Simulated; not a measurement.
### Question
ScPd (CsCl type, space group No. 221) is relaxed with LDA (plane waves, PAW). What lattice parameters of the conventional cell result?

### Answer
a = 3.229 Å.

Space group Pm-3m (CsCl type). The first step of the workflow began from a Materials Project structure, measured or hypothetical; the Crystallography Open Database files this formula in space group No. 221, but the cells were not matched. Its standing as an ambient phase is unchecked. The cell was relaxed with LDA under the symmetry of its start; of distortions, only those at the zone centre were tested. The run is not spin-polarised.

Potentials: the later of the program's two PAW sets.
